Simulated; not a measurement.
An input:

Input:
```yaml
crystal:
  lattice:
    - [0.0, 2.6571327227, 2.6571327227]
    - [2.6571327227, 0.0, 2.6571327227]
    - [2.6571327227, 2.6571327227, 0.0]
  atoms:
    - { symbol: Co, position: [0.0, 0.0, 0.0] }
    - { symbol: Si, position: [0.75, 0.75, 0.75] }
    - { symbol: Si, position: [0.25, 0.25, 0.25] }
kpoints:
  mp_grid: { grid: [13, 13, 13] }
hamiltonian:
  xc: r2scan
  pseudopotentials: { paw: { folder: ./paw }, kind: paw }
scf:
  occupations: { method: gaussian, width: 0.05 }
relax:
  f_tol: 0.01
  max_steps: 60
  cell: { stress_tol: 0.015 }
output: { eigenvalues: true }
```

How many symmetry operations and irreducible k-points will the run report?

48 operations, 84 of 2197 k-points.

With a cutoff of 500 eV, how many plane waves at Γ?

941.

It took very roughly 40 core-seconds on shared server cores.

Space group Fm-3m (fluorite or antifluorite type). Symmetry was held in the r²SCAN relaxation. The run is not spin-polarised.

Potentials: the earlier of the program's two PAW sets. The files were generated under PBE; for other functionals the program regenerates the frozen cores, and for LDA and PBEsol the local potential too.

The program is a plane-wave DFT code.
